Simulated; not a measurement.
A starting guess for Si3Ge:

```xyz
4
Lattice="3.8804 0.0000 0.0000 0.0000 3.8804 0.0000 0.0000 0.0000 5.4878" Properties=species:S:1:pos:R:3 pbc="T T T"
Si     1.9402     0.0000     4.1300
Si     0.0000     0.0000     0.0000
Si     0.0000     1.9402     1.3578
Ge     1.9402     1.9402     2.7439
```

Task: What pressure and largest force component does r²SCAN in a plane-wave PAW code find here?

Result: 0.3 GPa and 0.22 eV/Å.

Task: Cell and atoms are relaxed under the start's symmetry. What changes?

Result: The volume grows by 0.3 % and the energy changes by -1 meV/atom; space group P-4m2. Structure at the end of this first relaxation, on a coarse k-mesh:
```xyz
4
Lattice="3.8873 0.0000 0.0000 0.0000 3.8873 0.0000 0.0000 0.0000 5.4852" Properties=species:S:1:pos:R:3 pbc="T T T"
Si     1.9437     0.0000     4.1409
Si     0.0000     0.0000     0.0000
Si     0.0000     1.9437     1.3443
Ge     1.9437     1.9437     2.7426
```

The start of the workflow was typed in or built on a structure type; neither database checked (COD, Materials Project) lists it. Whether it is the stable phase at ambient conditions was not checked. The r²SCAN relaxation kept the symmetry of its start; whether a distortion lowers the energy is not shown.

Potentials: the later of the program's two PAW sets.
